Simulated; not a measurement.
Computed properties of Nb₃Sn

Nb$_{3}$Sn:
Space group Fm-3m (No. 225); a = 6.633 Å, b = 6.633 Å, c = 6.633 Å, α = 90.00°, β = 90.00°, γ = 90.00°

| atom | site | symmetry | x | y | z |
|---|---|---|---|---|---|
| Sn | 4a | m-3m | 0.0000 | 0.0000 | 0.0000 |
| Nb | 4b | m-3m | 0.5000 | 0.5000 | 0.5000 |
| Nb | 8c | -43m | 0.2500 | 0.2500 | 0.2500 |
(The calculation used a cell of 4 atoms; values per cell refer to that cell.)

Space group Fm-3m (No. 225); conventional cell a = 6.6329 Å, b = 6.6329 Å, c = 6.6329 Å, α = 90.00°, β = 90.00°, γ = 90.00°.

Method: the unnamed program at the PBEsol level (PAW). Structure relaxed to zero pressure with the same functional. Other levels are named where they apply.

### Cell and energy

```json
{
 "volume_per_atom": "18.24 Å³",
 "density": "9.05 g/cm³",
 "Formation energy from the elements (no fitted shifts)": "-0.023 eV/atom"
}
```

### Electronic structure

```json
{
  "electronic_character": "metallic (no gap)",
  "Density of states at the Fermi level": "1.2 states/eV per atom (mean over ±0.08 eV)",
  "Gap with spin–orbit coupling": "none (metallic)"
}
```

### Mechanics

```json
{
  "Bulk modulus (Birch–Murnaghan fit)": "175 GPa",
  "Pressure derivative B′": "4.2",
  "Elastic constants (relaxed ions, GPa)": "C11 = 157, C12 = 184, C44 = 53.8",
  "mechanical_stability": "unstable (C has a negative eigenvalue)"
}
```

### Phonons

```json
{
 "highest_zone_centre_frequency": "227 cm⁻¹",
 "zone_centre_stability": "no imaginary mode at Γ"
}
```

The cell is a constructed one: a structure type filled with these elements; neither database checked (COD, Materials Project) lists it. It is not the phase usual at ambient conditions (space group No. 223). Symmetry was held in the PBEsol relaxation. No spin polarisation was allowed. As this level gives no gap, shear constants depend on the k-mesh and smearing (Fermi–Dirac, 0.1 eV here). As this level gives no gap, phonon frequencies hold no LO–TO term and depend on the k-mesh and smearing (Fermi–Dirac, 0.1 eV here). The references are the lowest solids computed at this level, not always the standard phases. Spin–orbit coupling is left out wherever it is not named.

Potentials: the earlier of the program's two PAW sets. The files were generated under PBE; for other functionals the program regenerates the frozen cores, and for LDA and PBEsol the local potential too.
